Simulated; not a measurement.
Input:

Input:
```yaml
crystal:
  lattice:
    - [4.7147207752, 0.0, 0.0]
    - [0.0, 11.8249196328, 0.0]
    - [0.0, 0.0, 4.9446269037]
  atoms:
    - { symbol: Zr, position: [0.5, 0.3337996737, 0.75] }
    - { symbol: Zr, position: [0.5, 0.6662003263, 0.25] }
    - { symbol: Zr, position: [0.0, 0.1662003263, 0.25] }
    - { symbol: Zr, position: [0.0, 0.8337996737, 0.75] }
    - { symbol: Ti, position: [0.5, 0.0723582537, 0.75] }
    - { symbol: Ti, position: [0.5, 0.9276417463, 0.25] }
    - { symbol: Ti, position: [0.0, 0.4276417463, 0.25] }
    - { symbol: Ti, position: [0.0, 0.5723582537, 0.75] }
    - { symbol: O, position: [0.7301207456, 0.0526454854, 0.4282951037] }
    - { symbol: O, position: [0.2698792544, 0.9473545146, 0.5717048963] }
    - { symbol: O, position: [0.7698792544, 0.4473545146, 0.9282951037] }
    - { symbol: O, position: [0.2301207456, 0.5526454854, 0.0717048963] }
    - { symbol: O, position: [0.2301207456, 0.4473545146, 0.5717048963] }
    - { symbol: O, position: [0.7698792544, 0.5526454854, 0.4282951037] }
    - { symbol: O, position: [0.2698792544, 0.0526454854, 0.0717048963] }
    - { symbol: O, position: [0.7301207456, 0.9473545146, 0.9282951037] }
    - { symbol: O, position: [0.7802615626, 0.6875329811, 0.9147257095] }
    - { symbol: O, position: [0.2197384374, 0.3124670189, 0.0852742905] }
    - { symbol: O, position: [0.7197384374, 0.8124670189, 0.4147257095] }
    - { symbol: O, position: [0.2802615626, 0.1875329811, 0.5852742905] }
    - { symbol: O, position: [0.2802615626, 0.8124670189, 0.0852742905] }
    - { symbol: O, position: [0.7197384374, 0.1875329811, 0.9147257095] }
    - { symbol: O, position: [0.2197384374, 0.6875329811, 0.5852742905] }
    - { symbol: O, position: [0.7802615626, 0.3124670189, 0.4147257095] }
kpoints:
  mp_grid: { grid: [6, 3, 6] }
hamiltonian:
  xc: r2scan
  pseudopotentials: { kind: paw }
scf:
  occupations: { method: gaussian, width: 0.01 }
relax:
  f_tol: 0.002
  max_steps: 60
  cell: { stress_tol: 0.03 }
output: { eigenvalues: true }
```

Output (shortened):

```
Pseudopotential: Zr, paw, valence charge 12
Pseudopotential: Ti, paw, valence charge 12
Pseudopotential: O, paw, valence charge 6
Functional definition: r2SCAN
Crystal: 24 atoms, lattice volume = 275.669 Å³
Basis set: ecut = 500 eV, 7005 PW (Γ), exchange–correlation on 144×360×160 points (64 copies of the dense FFT grid, shifted against one another)
Bands: 120, of which v1, the nominal top of the filled ones, is band 96 counted from 1 (95 counted from 0)
Symmetry: 8 space group operations
Space group: Pbcn (ITA 60), of the structure as read, at distance tolerance 6.5e-5 Å
k-points: 32 of 108
SCF iter   1: F=—  HF=-35937.460161 eV  |F-HF|=—  |Δ(HF+E_count)|=         —  Δρ=2.09e-2  dr2=1.49e0  dr2_τ=1.49e0  ethr=1.77e-3  ⟨swp⟩=5.6  Hψ=14160  notcnv=0  defer=192
preconditioner: auto → Resta (q_TF=auto, 2.569 Å⁻¹)
SCF iter   2: F=—  HF=-35937.658045 eV  |F-HF|=—  |Δ(HF+E_count)|=   1.98e-1  Δρ=9.81e-3  dr2=1.66e-1  dr2_τ=7.21e-2  ethr=7.74e-4  ⟨swp⟩=3.4  Hψ=7469  notcnv=0  defer=518
SCF iter   3: F=—  HF=-35937.638031 eV  |F-HF|=—  |Δ(HF+E_count)|=   2.00e-2  Δρ=3.95e-3  dr2=3.20e-2  dr2_τ=2.61e-3  ethr=8.65e-5  ⟨swp⟩=2.5  Hψ=5127  notcnv=0  defer=518
SCF iter   4: F=—  HF=-35937.633317 eV  |F-HF|=—  |Δ(HF+E_count)|=   4.71e-3  Δρ=9.92e-4  dr2=2.14e-3  dr2_τ=2.72e-4  ethr=1.67e-5  ⟨swp⟩=2.1  Hψ=6006  notcnv=0  defer=518
SCF iter   5: F=—  HF=-35937.633352 eV  |F-HF|=—  |Δ(HF+E_count)|=   3.45e-5  Δρ=3.92e-4  dr2=3.60e-4  dr2_τ=5.89e-5  ethr=1.12e-6  ⟨swp⟩=2.0  Hψ=5288  notcnv=0  defer=518
SCF iter   6: F=—  HF=-35937.633334 eV  |F-HF|=—  |Δ(HF+E_count)|=   1.82e-5  Δρ=1.14e-4  dr2=4.57e-5  dr2_τ=2.70e-6  ethr=1.87e-7  ⟨swp⟩=2.0  Hψ=5294  notcnv=0  defer=518
SCF iter   7: F=—  HF=-35937.633284 eV  |F-HF|=—  |Δ(HF+E_count)|=   4.92e-5  Δρ=2.61e-5  dr2=1.88e-6  dr2_τ=1.11e-7  ethr=2.38e-8  ⟨swp⟩=2.8  Hψ=7187  notcnv=0  defer=518
SCF iter   8: F=—  HF=-35937.633285 eV  |F-HF|=—  |Δ(HF+E_count)|=   4.46e-7  Δρ=8.71e-6  dr2=2.58e-7  dr2_τ=1.23e-8  ethr=9.79e-10  ⟨swp⟩=2.1  Hψ=5518  notcnv=0  defer=518
SCF iter   9: F=-35937.633285 eV  HF=-35937.633285 eV  |F-HF|=5.56e-9  |Δ(HF+E_count)|=   1.06e-8  Δρ=1.81e-6  dr2=8.02e-9  dr2_τ=1.06e-9  ethr=5.21e-11  ⟨swp⟩=10.8  Hψ=15957  notcnv=0
SCF 1 converged in 9 iterations: F = -35937.633285 eV  dr2 = 8.02e-9
relax step   1: F+E_penalty+E_count = -35937.63328476 eV  Δ(F+E_penalty+E_count) = +0.000e0 eV  max|allowed force component| = 1.683e-3 eV/Å  Δτ_max = 0.0000 Å  P = +0.001 GPa  Ω = 275.669 Å³  (9 SCF iters, dr2 threshold 1.00e-7 eV, accepted)
Crystal: 24 atoms, lattice volume = 275.669 Å³
iter 1 solved again at ethr=1.13e-8 eV; its pass at ethr=3.10e-3 eV (dr2=2.17e-5 eV) is discarded
SCF iter   1: F=—  HF=-35937.633332 eV  |F-HF|=—  |Δ(HF+E_count)|=         —  Δρ=1.72e-6  dr2=7.20e-9  dr2_τ=1.07e-9  ethr=1.13e-8  ⟨swp⟩=4.2  Hψ=27200  notcnv=0
preconditioner: auto → Resta (q_TF=auto, 2.569 Å⁻¹)
SCF iter   2: F=—  HF=-35937.633285 eV  |F-HF|=—  |Δ(HF+E_count)|=   4.74e-5  Δρ=5.30e-7  dr2=5.64e-10  dr2_τ=2.88e-10  ethr=3.75e-12  ⟨swp⟩=3.0  Hψ=8018  notcnv=0
SCF iter   3: F=—  HF=-35937.633285 eV  |F-HF|=—  |Δ(HF+E_count)|=  2.11e-10  Δρ=2.70e-7  dr2=2.04e-10  dr2_τ=1.44e-11  ethr=1.00e-12  ⟨swp⟩=5.4  Hψ=13398  notcnv=0
SCF iter   4: F=-35937.633285 eV  HF=-35937.633285 eV  |F-HF|=3.64e-11  |Δ(HF+E_count)|=  7.28e-11  Δρ=1.61e-7  dr2=7.99e-11  dr2_τ=7.46e-12  ethr=1.00e-12  ⟨swp⟩=4.0  Hψ=11560  notcnv=0
SCF 2 converged in 4 iterations: F = -35937.633285 eV  dr2 = 7.99e-11
relax step   2: F+E_penalty+E_count = -35937.63328476 eV  Δ(F+E_penalty+E_count) = -4.271e-9 eV  max|allowed force component| = 1.682e-3 eV/Å  Δτ_max = 0.0000 Å  P = +0.001 GPa  Ω = 275.669 Å³  stress off target by 5.07e-3 GPa  SCF on the basis re-selected at …
basis re-selected at this cell: Δ(F+E_penalty+E_count) = -4.271e-9 eV, ΔP = +0.000 GPa vs the last step
the relaxation is at rest under the 8 symmetry operations that the run kept from its start: a minimum is not shown …
SCF converged after 4 iterations
Stability not checked: this state was not tested for a lower state beside it, because too few of the mixer's solves of this state at the end of the SCF gave a …
Free energy (F): -35937.633285 eV
Harris-Foulkes:  -35937.633285 eV  (|F-HF|=3.64e-11)
Internal energy: -35937.633285 eV  (E = F + TS)
E sigma→0 (E₀):  -35937.633285 eV
Fermi energy:    10.317963 eV
--- Per-component energies (eV) ---
  E_band       = -1423.347518
  E_kinetic    = 5253.314294
  E_local      = -11858.303854  (includes V_loc(G=0)·N_el)
  E_nonlocal   = 1061.640724
  E_hartree    = 4310.329316
  E_xc         = -2184.821242
  E_vxc        = -3088.613113  (∫ρ·V_xc dr)
  E_paw        = -18653.439346  (= ΣΔE_a)
  E_vpaw       = -1607.907192  (= ΣTr[D̂ρ^β])
  E_aug_tail   = 0.017163  (compensation charges beyond the density's cutoff)
  E_vtau       = 195.845918  (kinetic-family band-sum trace: ∫τ·v_τ [+ j·A + Jᵃ·Aᵃ] dr)
  E_ewald      = -13864.186489
  E_core_change = -2.183850  (= ΣΔE_core)
  E_smearing   =  0.000000  (= −TS)
  E_closure    = 0.000000  (closes the sum)
  Σ components = -35937.633285   (vs F -35937.633285, Δ=0.00e0)
  [band-id]    e_kinetic+e_local+e_nonlocal+2·e_hartree+e_vxc+e_vpaw+e_augmentation_tail+e_vtau = -1423.347428   (vs E_band -1423.347518, Δ=9.02e-5)
--- Forces (eV/Å), atoms counted from 1 ---
  atom   1  Zr     0.00000000    -0.00103630     0.00000000
  atom   2  Zr     0.00000000     0.00103630     0.00000000
  atom   3  Zr     0.00000000     0.00103630     0.00000000
  atom   4  Zr     0.00000000    -0.00103630     0.00000000
  atom   5  Ti     0.00000000     0.00168198     0.00000000
  atom   6  Ti     0.00000000    -0.00168198     0.00000000
  atom   7  Ti     0.00000000    -0.00168198     0.00000000
  atom   8  Ti     0.00000000     0.00168198     0.00000000
  atom   9  O     -0.00144127    -0.00061942    -0.00050956
  atom  10  O      0.00144127     0.00061942     0.00050956
  atom  11  O      0.00144127     0.00061942    -0.00050956
  atom  12  O     -0.00144127    -0.00061942     0.00050956
  atom  13  O     -0.00144127     0.00061942     0.00050956
  atom  14  O      0.00144127    -0.00061942    -0.00050956
  atom  15  O      0.00144127    -0.00061942     0.00050956
  atom  16  O     -0.00144127     0.00061942    -0.00050956
  atom  17  O      0.00045911    -0.00049350     0.00056149
  atom  18  O     -0.00045911     0.00049350    -0.00056149
  atom  19  O     -0.00045911     0.00049350     0.00056149
  atom  20  O      0.00045911    -0.00049350    -0.00056149
  atom  21  O      0.00045911     0.00049350    -0.00056149
  atom  22  O     -0.00045911    -0.00049350     0.00056149
  atom  23  O     -0.00045911    -0.00049350    -0.00056149
  atom  24  O      0.00045911     0.00049350     0.00056149
  max |Σ_I F_I| component: 1.08e-18 eV/Å
--- Stress (GPa, compression-positive) ---
        0.003470       0.000000       0.000000
        0.000000      -0.005070       0.000000
        0.000000       0.000000       0.003483
  P = ⅓ Tr σ = 0.0006 GPa (0.006 kbar)
--- Band table (eV; the first three rows and the last of 32) ---
  k-point 0: bands = ["-49.7741", "-49.7741", "-49.7416", "-49.7416", "-40.4498", "-40.4495", "-40.4391", "-40.4387", "-25.1160", "-25.1152", "-25.0655", "-25.0627", "-24.9831", "-24.9821", "-24.9758", "-24.9740", "-24.9063", "-24.9057", "-24.8692", …
  k-point 1: bands = ["-49.7720", "-49.7719", "-49.7438", "-49.7438", "-40.4490", "-40.4488", "-40.4397", "-40.4394", "-25.1181", "-25.1169", "-25.0738", "-25.0710", "-24.9771", "-24.9762", "-24.9650", "-24.9636", "-24.9098", "-24.9092", "-24.8722", …
  k-point 2: bands = ["-49.7660", "-49.7660", "-49.7498", "-49.7498", "-40.4470", "-40.4469", "-40.4416", "-40.4414", "-25.1182", "-25.1164", "-25.0922", "-25.0895", "-24.9629", "-24.9623", "-24.9446", "-24.9437", "-24.9154", "-24.9149", "-24.8829", …
  k-point 31: bands = ["-49.7579", "-49.7579", "-49.7579", "-49.7579", "-40.4440", "-40.4440", "-40.4440", "-40.4440", "-25.1084", "-25.1084", "-25.1084", "-25.1084", "-24.9487", "-24.9487", "-24.9487", "-24.9487", "-24.9015", "-24.9015", "-24.9015", …
--- Relaxed structure (1 steps of the walk, 1 accepted, 1 SCFs on fresh bases) ---
  F+E_penalty+E_count = -35937.63328476 eV   max|allowed force component| = 1.682e-3 eV/Å   (the final SCF, on the basis selected at the relaxed cell)
  cell:  # Å, volume = 275.6689 Å³
    - [4.7147207752, 0.0, 0.0]
    - [0.0, 11.8249196328, 0.0]
    - [0.0, 0.0, 4.9446269037]
  atoms:
    - { symbol: Zr, position: [0.49999999999999994, 0.33379967369999997, 0.7499999999999999] }
    - { symbol: Zr, position: [0.49999999999999994, 0.6662003263, 0.24999999999999997] }
    - { symbol: Zr, position: [0.0, 0.1662003263, 0.24999999999999997] }
    - { symbol: Zr, position: [0.0, 0.8337996736999999, 0.7499999999999999] }
    - { symbol: Ti, position: [0.49999999999999994, 0.0723582537, 0.7499999999999999] }
    - { symbol: Ti, position: [0.49999999999999994, 0.9276417462999998, 0.24999999999999997] }
    - { symbol: Ti, position: [0.0, 0.4276417463, 0.24999999999999997] }
    - { symbol: Ti, position: [0.0, 0.5723582537, 0.7499999999999999] }
    - { symbol: O, position: [0.7301207455999998, 0.0526454854, 0.4282951037] }
    - { symbol: O, position: [0.26987925439999993, 0.9473545145999999, 0.5717048962999999] }
    - { symbol: O, position: [0.7698792543999999, 0.4473545145999999, 0.9282951036999999] }
    - { symbol: O, position: [0.23012074559999998, 0.5526454854, 0.0717048963] }
    - { symbol: O, position: [0.23012074559999998, 0.4473545145999999, 0.5717048962999999] }
    - { symbol: O, position: [0.7698792543999999, 0.5526454854, 0.4282951037] }
    - { symbol: O, position: [0.26987925439999993, 0.0526454854, 0.0717048963] }
    - { symbol: O, position: [0.7301207455999998, 0.9473545145999999, 0.9282951036999999] }
    - { symbol: O, position: [0.7802615625999999, 0.6875329811, 0.9147257095] }
    - { symbol: O, position: [0.2197384374, 0.3124670189, 0.0852742905] }
    - { symbol: O, position: [0.7197384373999999, 0.8124670189, 0.41472570949999993] }
    - { symbol: O, position: [0.28026156259999996, 0.18753298109999997, 0.5852742905] }
    - { symbol: O, position: [0.28026156259999996, 0.8124670189, 0.0852742905] }
    - { symbol: O, position: [0.7197384373999999, 0.18753298109999997, 0.9147257095] }
    - { symbol: O, position: [0.2197384374, 0.6875329811, 0.5852742905] }
    - { symbol: O, position: [0.7802615625999999, 0.3124670189, 0.41472570949999993] }
```

Cost: very roughly 3 core-minutes on shared cores.

The start of the workflow was typed in or built on a structure type; neither database checked (COD, Materials Project) lists it. Its standing as an ambient phase is unchecked. The cell was relaxed with r²SCAN under the symmetry of its start; whether a distortion lowers the energy is not shown. No spin polarisation was allowed. Scalar-relativistic: spin–orbit coupling is off unless named, which matters more the heavier the elements.

Potentials: the later of the program's two PAW sets.

The program is a plane-wave DFT code.
